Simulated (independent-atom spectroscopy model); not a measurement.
X-ray reflectivity of Pt / Sc / PbS / Co / SiC

Simulated: specular X-ray reflectivity by Parratt recursion with Névot-Croce roughness and Henke factors; no beam divergence or background; θ is the grazing angle of incidence, not 2θ. Photon energy 17479.3 eV; layers from the top.

```csv
layer,density (g/cm³),thickness (nm),roughness of its top (nm)
Pt,20.46,2.74,0.85
Sc,2.63,4.82,0.76
PbS,6.84,2.6,0.21
Co,7.66,9.61,0.35
SiC,3.21,substrate,0.17
```

```
θ (°)  log₁₀ R
 0.07    -0.04
 0.09    -0.05
 0.11    -0.07
 0.13    -0.09
 0.15    -0.16
 0.17    -0.59
 0.19    -0.55
 0.21    -0.36
 0.23    -0.48
 0.25    -0.71
 0.27    -0.76
 0.29    -0.76
 0.31    -0.88
 0.33    -1.13
 0.35    -1.34
 0.37    -1.34
 0.39    -1.36
 0.41    -1.52
 0.43    -1.83
 0.45    -2.10
 0.47    -2.09
 0.49    -2.09
 0.51    -2.26
 0.53    -2.61
 0.55    -2.84
 0.57    -2.68
 0.59    -2.58
 0.61    -2.68
 0.63    -2.99
 0.65    -3.52
 0.67    -4.03
 0.69    -3.88
 0.71    -3.79
 0.73    -3.81
 0.75    -3.81
 0.77    -3.81
 0.79    -3.93
 0.81    -4.26
 0.83    -4.99
 0.85    -5.71
```

The reflectivity stays below one half from 0.17° on. Away from its ends the grid shows 3 minima deeper than 0.02 in log₁₀ R, and log₁₀ R is -5.7 at 0.85°.
